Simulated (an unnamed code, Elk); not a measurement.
# Core-level binding energy of Si in elemental Si

```xyz
8
Lattice="5.4709 0.0000 0.0000 0.0000 5.4709 0.0000 0.0000 0.0000 5.4709" Properties=species:S:1:pos:R:3 pbc="T T T"
Si    4.7871    2.0516    2.0516
Si    2.0516    4.7871    2.0516
Si    2.0516    2.0516    4.7871
Si    4.7871    4.7871    4.7871
Si    0.6839    0.6839    0.6839
Si    3.4193    3.4193    0.6839
Si    3.4193    0.6839    3.4193
Si    0.6839    3.4193    3.4193
```

The cell is held at a set volume and isn't relaxed, so it needn't be at zero pressure.

Level of theory: DFT with PBE, scalar-relativistic, in Elk 11.2.3 (with local patches); a Γ-centred 4×4×4 k mesh, Fermi–Dirac smearing of 0.027 eV, R·Kmax = 7, lmax = 8, sphere radii Si 2.12 bohr, no spin polarisation. all-electron APW+lo with Dirac cores.

The Elk basis is close to the shipped one, so empty levels can be off by a tenth of an eV or more.

Part or all of an electron is taken from a core state of atom 1 (Si) and put into the lowest empty bands, so the cell stays neutral. The hole repeats at 5.5 Å and is shared by both spins, which makes its energy higher than that of a spin-polarised hole, most of all for deep s shells.

```json
{"hole": "0.50 in 1s", "ground-state level below the valence top (eV)": "1779.91", "ΔE per electron (eV)": "1816.33", "level below the new Fermi level (eV)": "1852.27", "valence charge drawn into the sphere (e)": "?"}
{"hole": "1.00 in 1s", "ground-state level below the valence top (eV)": "1779.91", "ΔE per electron (eV)": "1851.93", "level below the new Fermi level (eV)": "1922.53", "valence charge drawn into the sphere (e)": "?"}
```

Q: What belongs in the row "1.00 in 1s", column "valence charge drawn into the sphere (e)"?

A: 1.027.

Q: Give the missing entry: row "0.50 in 1s", column "valence charge drawn into the sphere (e)".

A: 0.485.

Q: What does the unnamed code give on PAW files with a hole dataset, in the same cell and mesh (cutoff 420 eV, files made under PBE, valence without spin)?

A: 1s 1836.81 eV. The two programs treat the hole's spin and the core's relativity in different ways, so their absolute values needn't agree.

Q: Replace the atom by P (the equivalent core). How alike is the screening?

A: The sphere gains 1.053 e over the ground state, against 1.027 e of valence charge with the whole hole.

Wall time of the runs with 8 atoms in the input: unnamed code, 4.1 s. They ran on 2 threads of Arm Neoverse V1. The hosts were shared with other jobs. The unnamed code was a development build.
